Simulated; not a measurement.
## BiTe — electric field gradients

The cell is a structure deposited in the COD, atoms as given.

Space group P-3m1 (No. 164); a = 4.4220, c = 24.0500 Å, γ = 120.00°.

```
site  Wyckoff  site symmetry       x       y       z
 Bi1       2c            3m.  0.0000  0.0000  0.1252
 Bi3       2d            3m.  0.3333  0.6667  0.2922
 Bi5       2d            3m.  0.6667  0.3333  0.4593
 Te7       2d            3m.  0.3333  0.6667  0.0530
 Te9       2d            3m.  0.6667  0.3333  0.2111
Te11       2c            3m.  0.0000  0.0000  0.3631
```

One atom of each set is listed.

The numbers come from a DFT calculation (PBE, plane waves and PAW, scalar-relativistic, 420 eV cutoff, Γ-centred 11×11×2 k-points, Fermi–Dirac smearing 0.02 eV).

Conventions: |V_zz| ≥ |V_yy| ≥ |V_xx|, η = (V_xx − V_yy)/V_zz, C_Q = eQV_zz/h.

Bi-209: I = 9/2, Q = -516.0 mb. Q values from Pyykkö, Mol. Phys. 116, 1328 (2018).

Problem. What field gradients does the calculation give at each kind of site?

Solution. 

```tsv
site	atoms	first shell	V_zz (10²¹ V/m²)	η	C_Q (MHz)
Bi1	2	6 Te at 3.09–3.28 Å	1.60	0.00	-19.9
Bi3	2	6 Te at 3.07–3.21 Å	2.60	0.00	-32.5
Bi5	2	3 Bi at 3.22 Å, 3 Te at 3.45 Å	12.83	0.00	-160
Te7	2	3 Bi at 3.09 Å, 3 Te at 3.61 Å	0.038	0.00	–
Te9	2	6 Bi at 3.21–3.28 Å	8.18	0.00	–
Te11	2	6 Bi at 3.07–3.45 Å	0.080	0.00	–
```

An axis of threefold or higher order runs through Bi1, Bi3, Bi5, Te7, Te9 and Te11, so V_zz lies along it and η is zero.

Te has no stable isotope with a ground-state quadrupole moment in the table, so no C_Q is given.

The largest force is 1.3 eV/Å, so the atoms aren't at the calculated equilibrium and relaxing them would move these values. With no gap above 0.1 eV, as in a metal, the gradients can converge slowly in k. Spin–orbit coupling is left out, which by the program's warning shifts gradients at and beside heavy atoms such as Bi by some per cent, and by up to a factor of two.

Cost: the run behind this (12 atoms in its input) took 33 s of wall time on 4 threads of Intel Xeon Platinum 8259CL (Skylake/Cascade Lake), with a peak memory of 2 GiB. The command was `dft run input.yaml --threads 4 --pin off --max-ram 8192MiB --backend cpu --events-out ev --progress --plain --runs-dir out`. The host was shared with other jobs. The program was a development build.
